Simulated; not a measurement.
Ba2IBrF2 (P4mm) from a database structure, relaxed with r2SCAN, was run under altered settings. All numbers are computed, without spin polarisation but where a row says otherwise.

```xyz
6
Lattice="4.5698 0.0000 0.0000 0.0000 4.5698 0.0000 0.0000 0.0000 7.9946" Properties=species:S:1:pos:R:3 pbc="T T T"
Ba    2.2849    2.2849    6.6907
Ba    0.0000    0.0000    1.4870
I     0.0000    0.0000    5.1338
Br    2.2849    2.2849    2.6062
F     2.2849    0.0000    0.0358
F     0.0000    2.2849    0.0358
```

The base run's other keys:
```yaml
kpoints:
  mp_grid: { grid: [4, 4, 2] }
hamiltonian:
  xc: hse06
scf:
  occupations: { method: fixed }
  n_extra_bands: 5
```

It takes 16 iterations with 3299 plane waves at 420 eV and 12 k points, and leaves a mean stress of +0.20 GPa. The gap over this mesh is 5.481 eV. It ran on 4 threads of Arm Neoverse N1, with other jobs on the host.

Outcomes, with energy and stress as changes against the base:
```csv
setting,outcome,ΔF (meV/atom),Δ mean stress (GPa),gap on the mesh (eV),iterations,wall time
hamiltonian.xc: hf,converged,–,+3.9,11.774,24,99 s
basis.ecutwfc: 900,cut off,–,–,–,15,2.7 min
```
A dash marks a value that wasn't obtained or can't be compared. «Cut off» means the job's short time limit, which needn't be the setting's fault. Stress is positive in compression. The base took 69 s. The base's mesh is coarse for a hybrid, so its own values aren't converged.

- hamiltonian.xc: hf. The mean stress moves by +3.9 GPa and the gap on the mesh by +6.293 eV (to 11.774). It's another functional on the same cell, so totals aren't comparable.
- basis.ecutwfc: 900. The run had no result when its short time limit came, after 15 iterations (the base needs 16).

Spin-orbit coupling is left out, which matters wherever the heavy atoms make up the band edges.

The program warns that its thresholds are loose for a hybrid's stress.

The meshes of the hybrids are coarse, so their gaps aren't converged to the digits shown.
